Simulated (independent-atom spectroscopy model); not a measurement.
# Angle-resolved photoemission from 3 nm Ta on Si

Simulated: angle-resolved photoelectron peak ratio of a uniform film on a substrate, with effective attenuation lengths from TPP-2M inelastic mean free paths (nominal band gaps) corrected for elastic scattering by the single-scattering albedo, Dirac-Hartree-Slater cross sections, magic-angle geometry in the dipole approximation. Angles are from the surface normal. Film Ta (14.7 g/cm³) on Si (2.33 g/cm³), photon energy 1486.7 eV, peaks Ta 4d5/2 (film) and Si 2s (substrate).

Attenuation lengths: 1.59 nm for the film peak in the film, 1.67 nm for the substrate peak in the film and 2.75 nm in the substrate.

The ratio is R = R∞·[1 − exp(−d/(L_f cos θ))]/exp(−d/(L_s cos θ)), with L_f and L_s the first two lengths and R∞ = 5.465 the ratio of the bulk signals, which holds the third.

```
emission angle (°)  film/substrate ratio
                 0                  28.1
                10                  29.0
                20                  32.2
                30                  38.8
                40                  52.5
                45                  65.0
                50                  85.4
                55                   122
```
